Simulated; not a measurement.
An input:

Input:
```yaml
crystal:
  lattice:
    - [0.0, 3.2849556733, 3.2849556733]
    - [3.2849556733, 0.0, 3.2849556733]
    - [3.2849556733, 3.2849556733, 0.0]
  atoms:
    - { symbol: In, position: [0.75, 0.75, 0.75] }
    - { symbol: In, position: [0.25, 0.25, 0.25] }
    - { symbol: Au, position: [0.0, 0.0, 0.0] }
kpoints:
  mp_grid: { grid: [11, 11, 11] }
  band_path:
    path:
      - [[0.0, 0.0, 0.0], [0.5, 0.0, 0.5], [0.625, 0.25, 0.625]]  # Γ-X-U
      - [[0.375, 0.375, 0.75], [0.0, 0.0, 0.0], [0.5, 0.5, 0.5], [0.5, 0.25, 0.75], [0.5, 0.0, 0.5]]  # K-Γ-L-W-X
    npoints: 18
hamiltonian:
  xc: r2scan
  pseudopotentials: { paw: { folder: ./paw }, kind: paw }
scf:
  n_extra_bands: 8
  convergence: { dr2_threshold: 0.0000000001 }
  occupations: { method: gaussian, width: 0.1 }
checkpoint: { write: metal.run }
output:
  forces: true
  stress: true
  eigenvalues: true
  cutoff_correction: 700 eV
  dos:
    e_range: [-15.0, 12.0]
    de: 0.05
    nscf_kmesh: { grid: [16, 16, 16] }
    projected: { site_lists: { cell: [Au, In] } }
```

Q: How many symmetry operations and irreducible k-points will the run report?

A: 48 operations, 56 of 1331 k-points.

Q: With a cutoff of 500 eV, how many plane waves at Γ?

A: 1807.

It took roughly 40 core-seconds on shared server cores.

Space group Fm-3m (fluorite or antifluorite type). The workflow started from a Materials Project entry (that database holds measured and hypothetical structures alike); the Crystallography Open Database files this formula in space group No. 225, but the cells were not matched. Its standing as an ambient phase is unchecked. The cell was relaxed with r²SCAN under the symmetry of its start; whether a distortion lowers the energy is not shown. Scalar-relativistic: spin–orbit coupling is off unless named, which matters more the heavier the elements.

Potentials: the earlier of the program's two PAW sets. The files were generated under PBE; for other functionals the program regenerates the frozen cores, and for LDA and PBEsol the local potential too.

The program is a plane-wave DFT code.
